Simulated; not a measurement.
A run. Input:

Input:
```yaml
crystal:
  lattice:
    - [4.0936937139, 0.0, 0.0]
    - [0.0, 4.0936937139, 0.0]
    - [0.0, 0.0, 8.7955099669]
  atoms:
    - { symbol: Zr, position: [0.5, 0.0, 0.2634820371] }
    - { symbol: Zr, position: [0.0, 0.5, 0.7365179629] }
    - { symbol: Sn, position: [0.0, 0.0, 0.0] }
    - { symbol: Sn, position: [0.5, 0.5, 0.0] }
    - { symbol: Te, position: [0.5, 0.0, 0.6198505987] }
    - { symbol: Te, position: [0.0, 0.5, 0.3801494013] }
kpoints:
  mp_grid: { grid: [10, 10, 5] }
hamiltonian:
  xc: r2scan
  pseudopotentials: { paw: { folder: ./paw }, kind: paw }
scf:
  occupations: { method: gaussian, width: 0.05 }
relax:
  f_tol: 0.01
  max_steps: 60
  cell: { stress_tol: 0.008 }
output: { eigenvalues: true }
```

Output (shortened):

```
Pseudopotential: Zr, paw, valence charge 12
Pseudopotential: Sn, paw, valence charge 14
Pseudopotential: Te, paw, valence charge 16
Functional definition: r2SCAN
Crystal: 6 atoms, lattice volume = 147.398 Å³
Basis set: ecut = 500 eV, 3801 PW (Γ), exchange–correlation on 120×120×288 points (64 copies of the dense FFT grid, shifted against one another)
Bands: 51, of which v1, the nominal top of the filled ones, is band 42 counted from 1 (41 counted from 0)
Symmetry: 16 space group operations
Space group: P4/nmm (ITA 129), of the structure as read, at distance tolerance 5.3e-5 Å
k-points: 63 of 500
SCF iter   1: F=—  HF=-34463.316003 eV  |F-HF|=—  |Δ(HF+E_count)|=         —  Δρ=4.58e-2  dr2=9.95e0  dr2_τ=1.46e-1  ethr=3.10e-3  ⟨swp⟩=8.0  Hψ=12384  notcnv=0
preconditioner: auto → Kerker (q_TF=auto, 2.484 Å⁻¹)
SCF iter   2: F=—  HF=-34462.089822 eV  |F-HF|=—  |Δ(HF+E_count)|=    1.23e0  Δρ=2.09e-2  dr2=2.37e0  dr2_τ=7.38e-2  ethr=3.10e-3  ⟨swp⟩=3.1  Hψ=5293  notcnv=0  defer=134
preconditioner: auto → Resta (q_TF=auto, 2.484 Å⁻¹)
SCF iter   3: F=—  HF=-34461.988616 eV  |F-HF|=—  |Δ(HF+E_count)|=   1.01e-1  Δρ=8.97e-3  dr2=2.08e-1  dr2_τ=1.98e-2  ethr=2.83e-3  ⟨swp⟩=2.9  Hψ=4327  notcnv=0  defer=134
SCF iter   4: F=—  HF=-34462.020600 eV  |F-HF|=—  |Δ(HF+E_count)|=   3.20e-2  Δρ=3.13e-3  dr2=1.91e-2  dr2_τ=2.33e-4  ethr=2.48e-4  ⟨swp⟩=3.0  Hψ=5102  notcnv=0  defer=138
SCF iter   5: F=—  HF=-34462.027030 eV  |F-HF|=—  |Δ(HF+E_count)|=   6.43e-3  Δρ=7.58e-4  dr2=1.63e-3  dr2_τ=2.88e-5  ethr=2.27e-5  ⟨swp⟩=2.0  Hψ=4377  notcnv=0  defer=138
SCF iter   6: F=—  HF=-34462.027206 eV  |F-HF|=—  |Δ(HF+E_count)|=   1.76e-4  Δρ=1.78e-4  dr2=6.33e-5  dr2_τ=1.32e-6  ethr=1.94e-6  ⟨swp⟩=2.0  Hψ=5712  notcnv=0  defer=138
SCF iter   7: F=—  HF=-34462.027226 eV  |F-HF|=—  |Δ(HF+E_count)|=   1.96e-5  Δρ=6.83e-5  dr2=9.01e-6  dr2_τ=2.44e-7  ethr=7.53e-8  ⟨swp⟩=2.0  Hψ=4593  notcnv=0  defer=138
SCF iter   8: F=—  HF=-34462.027228 eV  |F-HF|=—  |Δ(HF+E_count)|=   2.38e-6  Δρ=1.63e-5  dr2=5.23e-7  dr2_τ=3.48e-8  ethr=1.07e-8  ⟨swp⟩=2.0  Hψ=4588  notcnv=0  defer=138
SCF iter   9: F=-34462.027228 eV  HF=-34462.027228 eV  |F-HF|=1.32e-8  |Δ(HF+E_count)|=   1.39e-7  Δρ=4.57e-6  dr2=2.68e-8  dr2_τ=1.73e-9  ethr=1.19e-10  ⟨swp⟩=13.3  Hψ=16585  notcnv=0
SCF 1 converged in 9 iterations: F = -34462.027228 eV  dr2 = 2.68e-8
relax step   1: F+E_penalty+E_count = -34462.02722821 eV  Δ(F+E_penalty+E_count) = +0.000e0 eV  max|allowed force component| = 6.422e-3 eV/Å  Δτ_max = 0.0000 Å  P = -0.008 GPa  Ω = 147.398 Å³  (9 SCF iters, dr2 threshold 1.00e-7 eV, accepted)
Crystal: 6 atoms, lattice volume = 147.369 Å³
iter 1 solved again at ethr=5.16e-8 eV; its pass at ethr=3.10e-3 eV (dr2=4.33e-5 eV) is discarded
SCF iter   1: F=—  HF=-34462.027064 eV  |F-HF|=—  |Δ(HF+E_count)|=         —  Δρ=1.08e-4  dr2=4.34e-5  dr2_τ=2.50e-4  ethr=5.16e-8  ⟨swp⟩=2.1  Hψ=12351  notcnv=0
preconditioner: auto → Kerker (q_TF=auto, 2.484 Å⁻¹)
SCF iter   2: F=—  HF=-34462.027231 eV  |F-HF|=—  |Δ(HF+E_count)|=   1.67e-4  Δρ=6.37e-5  dr2=2.29e-5  dr2_τ=1.65e-7  ethr=5.16e-8  ⟨swp⟩=2.0  Hψ=5860  notcnv=0
SCF iter   3: F=—  HF=-34462.027230 eV  |F-HF|=—  |Δ(HF+E_count)|=   1.87e-6  Δρ=1.94e-5  dr2=4.39e-6  dr2_τ=6.52e-8  ethr=2.73e-8  ⟨swp⟩=1.9  Hψ=3372  notcnv=0
SCF iter   4: F=—  HF=-34462.027226 eV  |F-HF|=—  |Δ(HF+E_count)|=   3.40e-6  Δρ=1.32e-5  dr2=4.32e-7  dr2_τ=1.34e-8  ethr=5.23e-9  ⟨swp⟩=2.0  Hψ=3633  notcnv=0
SCF iter   5: F=—  HF=-34462.027226 eV  |F-HF|=—  |Δ(HF+E_count)|=   1.34e-7  Δρ=3.78e-6  dr2=3.19e-8  dr2_τ=8.25e-10  ethr=5.15e-10  ⟨swp⟩=2.0  Hψ=4022  notcnv=0
SCF iter   6: F=—  HF=-34462.027226 eV  |F-HF|=—  |Δ(HF+E_count)|=   8.82e-9  Δρ=1.15e-6  dr2=4.27e-9  dr2_τ=6.40e-11  ethr=3.80e-11  ⟨swp⟩=3.0  Hψ=5645  notcnv=0
SCF iter   7: F=—  HF=-34462.027226 eV  |F-HF|=—  |Δ(HF+E_count)|=  4.87e-10  Δρ=3.64e-7  dr2=2.78e-10  dr2_τ=1.07e-11  ethr=5.08e-12  ⟨swp⟩=2.0  Hψ=4096  notcnv=0
SCF iter   8: F=-34462.027226 eV  HF=-34462.027226 eV  |F-HF|=7.28e-12  |Δ(HF+E_count)|=  2.18e-11  Δρ=1.64e-7  dr2=5.84e-11  dr2_τ=1.27e-12  ethr=1.00e-12  ⟨swp⟩=4.9  Hψ=10950  notcnv=0
SCF 2 converged in 8 iterations: F = -34462.027226 eV  dr2 = 5.84e-11
relax step   2: F+E_penalty+E_count = -34462.02722635 eV  Δ(F+E_penalty+E_count) = +1.861e-6 eV  max|allowed force component| = 1.160e-2 eV/Å  Δτ_max = 0.0016 Å  P = +0.000 GPa  Ω = 147.369 Å³  energy of the carried Pulay correction = +5.581e-6 eV  (8 SCF …
Crystal: 6 atoms, lattice volume = 147.379 Å³
iter 1 solved again at ethr=1.94e-8 eV; its pass at ethr=3.10e-3 eV (dr2=1.63e-5 eV) is discarded
SCF iter   1: F=—  HF=-34462.027182 eV  |F-HF|=—  |Δ(HF+E_count)|=         —  Δρ=6.21e-5  dr2=1.63e-5  dr2_τ=8.75e-5  ethr=1.94e-8  ⟨swp⟩=3.0  Hψ=14365  notcnv=0
preconditioner: auto → Kerker (q_TF=auto, 2.484 Å⁻¹)
SCF iter   2: F=—  HF=-34462.027242 eV  |F-HF|=—  |Δ(HF+E_count)|=   5.97e-5  Δρ=3.71e-5  dr2=9.18e-6  dr2_τ=4.60e-8  ethr=1.94e-8  ⟨swp⟩=2.0  Hψ=5860  notcnv=0
SCF iter   3: F=—  HF=-34462.027243 eV  |F-HF|=—  |Δ(HF+E_count)|=   9.14e-7  Δρ=1.18e-5  dr2=1.50e-6  dr2_τ=2.45e-8  ethr=1.09e-8  ⟨swp⟩=2.0  Hψ=3413  notcnv=0
SCF iter   4: F=—  HF=-34462.027238 eV  |F-HF|=—  |Δ(HF+E_count)|=   4.51e-6  Δρ=8.80e-6  dr2=1.54e-7  dr2_τ=5.73e-9  ethr=1.78e-9  ⟨swp⟩=2.0  Hψ=3639  notcnv=0
SCF iter   5: F=—  HF=-34462.027239 eV  |F-HF|=—  |Δ(HF+E_count)|=   6.10e-8  Δρ=2.41e-6  dr2=1.32e-8  dr2_τ=3.31e-10  ethr=1.84e-10  ⟨swp⟩=2.0  Hψ=4078  notcnv=0
SCF iter   6: F=—  HF=-34462.027239 eV  |F-HF|=—  |Δ(HF+E_count)|=   3.39e-9  Δρ=6.98e-7  dr2=1.58e-9  dr2_τ=2.04e-11  ethr=1.57e-11  ⟨swp⟩=3.0  Hψ=5156  notcnv=0
SCF iter   7: F=—  HF=-34462.027239 eV  |F-HF|=—  |Δ(HF+E_count)|=  1.96e-10  Δρ=2.17e-7  dr2=1.10e-10  dr2_τ=5.08e-12  ethr=1.89e-12  ⟨swp⟩=2.0  Hψ=4096  notcnv=0
SCF iter   8: F=—  HF=-34462.027239 eV  |F-HF|=—  |Δ(HF+E_count)|=  7.28e-12  Δρ=9.44e-8  dr2=2.03e-11  dr2_τ=6.21e-13  ethr=1.00e-12  ⟨swp⟩=1.0  Hψ=3213  notcnv=0
SCF iter  10: F=-34462.027239 eV  HF=-34462.027239 eV  |F-HF|=0.00e0  |Δ(HF+E_count)|=  7.28e-12  Δρ=8.75e-9  dr2=1.77e-13  dr2_τ=6.27e-15  ethr=1.00e-12  ⟨swp⟩=5.5  Hψ=12458  notcnv=0
SCF 3 converged in 10 iterations: F = -34462.027239 eV  dr2 = 1.77e-13
relax step   3: F+E_penalty+E_count = -34462.02723855 eV  Δ(F+E_penalty+E_count) = -1.034e-5 eV  max|allowed force component| = 2.961e-4 eV/Å  Δτ_max = 0.0006 Å  P = -0.001 GPa  Ω = 147.379 Å³  energy of the carried Pulay correction = +3.852e-6 eV  (10 SCF iters, accepted)
Crystal: 6 atoms, lattice volume = 147.379 Å³
iter 1 solved again at ethr=1.37e-7 eV; its pass at ethr=3.10e-3 eV (dr2=1.15e-4 eV) is discarded
SCF iter   1: F=—  HF=-34462.027236 eV  |F-HF|=—  |Δ(HF+E_count)|=         —  Δρ=9.27e-7  dr2=8.30e-10  dr2_τ=2.67e-10  ethr=1.37e-7  ⟨swp⟩=3.8  Hψ=22411  notcnv=0
preconditioner: auto → Kerker (q_TF=auto, 2.484 Å⁻¹)
SCF iter   2: F=—  HF=-34462.027232 eV  |F-HF|=—  |Δ(HF+E_count)|=   3.83e-6  Δρ=6.44e-7  dr2=3.10e-10  dr2_τ=4.67e-10  ethr=1.00e-12  ⟨swp⟩=4.3  Hψ=9976  notcnv=0
SCF iter   3: F=—  HF=-34462.027232 eV  |F-HF|=—  |Δ(HF+E_count)|=  7.28e-12  Δρ=4.54e-7  dr2=1.20e-10  dr2_τ=4.68e-11  ethr=1.00e-12  ⟨swp⟩=1.0  Hψ=3213  notcnv=0
SCF iter   4: F=—  HF=-34462.027232 eV  |F-HF|=—  |Δ(HF+E_count)|=    0.00e0  Δρ=1.67e-7  dr2=1.38e-11  dr2_τ=4.40e-12  ethr=1.00e-12  ⟨swp⟩=1.0  Hψ=3213  notcnv=0
SCF iter   5: F=—  HF=-34462.027232 eV  |F-HF|=—  |Δ(HF+E_count)|=  1.46e-11  Δρ=8.27e-8  dr2=5.49e-12  dr2_τ=1.74e-12  ethr=1.00e-12  ⟨swp⟩=1.0  Hψ=3213  notcnv=0
SCF iter   6: F=—  HF=-34462.027232 eV  |F-HF|=—  |Δ(HF+E_count)|=  1.46e-11  Δρ=6.31e-8  dr2=3.29e-12  dr2_τ=1.08e-12  ethr=1.00e-12  ⟨swp⟩=1.0  Hψ=3213  notcnv=0
SCF iter   7: F=-34462.027232 eV  HF=-34462.027232 eV  |F-HF|=0.00e0  |Δ(HF+E_count)|=  7.28e-12  Δρ=3.91e-8  dr2=1.24e-12  dr2_τ=4.10e-13  ethr=1.00e-12  ⟨swp⟩=4.3  Hψ=12862  notcnv=0
SCF 4 converged in 7 iterations: F = -34462.027232 eV  dr2 = 1.24e-12
relax step   4: F+E_penalty+E_count = -34462.02723245 eV  Δ(F+E_penalty+E_count) = +6.101e-6 eV  max|allowed force component| = 2.958e-4 eV/Å  Δτ_max = 0.0000 Å  P = -0.001 GPa  Ω = 147.379 Å³  stress off target by 2.63e-3 GPa  SCF on the basis re-selected at …
basis re-selected at this cell: Δ(F+E_penalty+E_count) = +6.101e-6 eV, ΔP =  0.000 GPa vs the last step
the relaxation is at rest under the 16 symmetry operations that the run kept from its start: a minimum is not shown …
SCF converged after 7 iterations
Stability not checked: this state was not tested for a lower state beside it, because too few of the mixer's solves of this state at the end of the SCF gave a …
Free energy (F): -34462.027232 eV
Harris-Foulkes:  -34462.027232 eV  (|F-HF|=0.00e0)
Internal energy: -34462.025340 eV  (E = F + TS)
E sigma→0 (E₀):  -34462.026286 eV
Entropy (-TS):   -0.001892 eV (-0.315 meV/atom)
Fermi energy:    13.429852 eV
--- Per-component energies (eV) ---
  E_band       = -781.503726
  E_kinetic    = 1313.014232
  E_local      = -5856.629866  (includes V_loc(G=0)·N_el)
  E_nonlocal   = 572.321776
  E_hartree    = 2810.626323
  E_xc         = -755.596012
  E_vxc        = -792.091721  (∫ρ·V_xc dr)
  E_paw        = -24149.449977  (= ΣΔE_a)
  E_vpaw       = -1686.627742  (= ΣTr[D̂ρ^β])
  E_aug_tail   = 0.000218  (compensation charges beyond the density's cutoff)
  E_vtau       = 47.256716  (kinetic-family band-sum trace: ∫τ·v_τ [+ j·A + Jᵃ·Aᵃ] dr)
  E_ewald      = -8398.022940
  E_core_change = 1.710906  (= ΣΔE_core)
  E_smearing   = -0.001892  (= −TS)
  E_closure    = 0.000000  (closes the sum)
  Σ components = -34462.027232   (vs F -34462.027232, Δ=0.00e0)
  [band-id]    e_kinetic+e_local+e_nonlocal+2·e_hartree+e_vxc+e_vpaw+e_augmentation_tail+e_vtau = -781.503742   (vs E_band -781.503726, Δ=-1.61e-5)
--- Forces (eV/Å), atoms counted from 1 ---
  atom   1  Zr     0.00000000     0.00000000    -0.00020863
  atom   2  Zr     0.00000000     0.00000000     0.00020863
  atom   3  Sn     0.00000000     0.00000000     0.00000000
  atom   4  Sn     0.00000000     0.00000000     0.00000000
  atom   5  Te     0.00000000     0.00000000    -0.00029579
  atom   6  Te     0.00000000     0.00000000     0.00029579
  max |Σ_I F_I| component: 8.67e-19 eV/Å
--- Stress (GPa, compression-positive) ---
        0.000112       0.000000       0.000000
        0.000000       0.000112       0.000000
        0.000000       0.000000      -0.002630
  P = ⅓ Tr σ = -0.0008 GPa (-0.008 kbar)
--- Band table (eV; the first three rows and the last of 63) ---
  k-point 0: bands = ["-38.2837", "-38.2834", "-24.7972", "-24.7868", "-24.7814", "-24.7757", "-24.7715", "-24.7715", "-24.7695", "-24.7623", "-24.7608", "-24.7608", "-15.5998", "-15.5998", "-15.5992", "-15.5992", "-15.5438", "-15.5278", "-9.2916", "-9.0622", …
  k-point 1: bands = ["-38.2837", "-38.2835", "-24.7972", "-24.7868", "-24.7814", "-24.7757", "-24.7715", "-24.7715", "-24.7695", "-24.7623", "-24.7608", "-24.7608", "-15.6004", "-15.6004", "-15.5986", "-15.5986", "-15.5427", "-15.5289", "-9.2916", "-9.0623", …
  k-point 2: bands = ["-38.2836", "-38.2835", "-24.7972", "-24.7868", "-24.7814", "-24.7757", "-24.7715", "-24.7715", "-24.7695", "-24.7622", "-24.7608", "-24.7608", "-15.6009", "-15.6009", "-15.5981", "-15.5981", "-15.5405", "-15.5311", "-9.2916", "-9.0623", …
  k-point 62: bands = ["-38.2796", "-38.2796", "-24.7935", "-24.7935", "-24.7737", "-24.7737", "-24.7731", "-24.7731", "-24.7637", "-24.7637", "-24.7605", "-24.7605", "-15.6436", "-15.6436", "-15.6420", "-15.6420", "-15.5244", "-15.5244", "-9.0591", …
--- Relaxed structure (3 steps of the walk, 2 accepted, 1 SCFs on fresh bases) ---
  F+E_penalty+E_count = -34462.02723245 eV   max|allowed force component| = 2.958e-4 eV/Å   (the final SCF, on the basis selected at the relaxed cell)
  cell:  # Å, volume = 147.3795 Å³
    - [4.093594171312676, 0.0, 0.0]
    - [0.0, 4.093594171312676, 0.0]
    - [0.0, 0.0, 8.794828850576156]
  atoms:
    - { symbol: Zr, position: [0.49999999999999994, 0.0, 0.26355488703093566] }
    - { symbol: Zr, position: [0.0, 0.49999999999999994, 0.7364451129690646] }
    - { symbol: Sn, position: [0.0, 0.0, 0.0] }
    - { symbol: Sn, position: [0.49999999999999994, 0.49999999999999994, 0.0] }
    - { symbol: Te, position: [0.49999999999999994, 0.0, 0.6197942307841204] }
    - { symbol: Te, position: [0.0, 0.49999999999999994, 0.3802057692158796] }
```

Cost: very roughly 4 core-minutes on shared cores.

The workflow started from a Materials Project entry (that database holds measured and hypothetical structures alike); the Crystallography Open Database copy checked does not list it. Its standing as an ambient phase is unchecked. The cell was relaxed with r²SCAN under the symmetry of its start; whether a distortion lowers the energy is not shown. No spin polarisation was allowed. Spin–orbit coupling is left out wherever it is not named.

Potentials: the earlier of the program's two PAW sets. The files were generated under PBE; for other functionals the program regenerates the frozen cores, and for LDA and PBEsol the local potential too.

The program is a plane-wave DFT code.
